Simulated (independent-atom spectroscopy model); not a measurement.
## Bi₂S₃: X-ray fluorescence

Material: Bi₂S₃, density 6.603 g/cm³ (from a DFT-relaxed cell). Calculated with the Sherman equation for a thick sample under monochromatic light: primary fluorescence only, ideal detector. Only a fixed set of main lines is modelled (Kα, Kβ; from Sc Lℓ, Lη, Lα, Lβ1-4,6,15, Lγ1-3; from Gd Mα and Mβ, which are rough), and Siegbahn partners within 80 eV are merged at their weighted mean. Lines under 1 keV or 0.3 % are left out.

Conditions: 22.163 keV photons, incidence 45°, take-off 45° from the surface.

| energy (keV) | assignment | relative intensity | depth (μm) |
| --- | --- | --- | --- |
| 2.422 | Bi Mα1,2 | 3.2 | 1.3 |
| 2.525 | Bi Mβ | 1.4 | 0.99 |
| 9.419 | Bi Lℓ | 4.7 | 5.5 |
| 10.731 | Bi Lα2 | 11.2 | 6.8 |
| 10.839 | Bi Lα1 | 100.0 | 6.9 |
| 11.712 | Bi Lη | 2.0 | 7.8 |
| 12.480 | Bi Lβ6 | 1.8 | 8.6 |
| 12.691 | Bi Lβ4 | 7.9 | 8.8 |
| 12.976 | Bi Lβ2,15 | 28.1 | 9.0 |
| 13.024 | Bi Lβ1 | 84.1 | 9.1 |
| 13.211 | Bi Lβ3 | 8.9 | 9.2 |
| 15.248 | Bi Lγ1 | 13.7 | 7.1 |
| 15.582 | Bi Lγ2 | 1.7 | 7.4 |
| 15.709 | Bi Lγ3 | 2.1 | 7.5 |

The depth is the 1/e sampling depth of each line in this geometry.

No peak is listed for S: its lines are not excited, lie outside the range or fall under the cut.
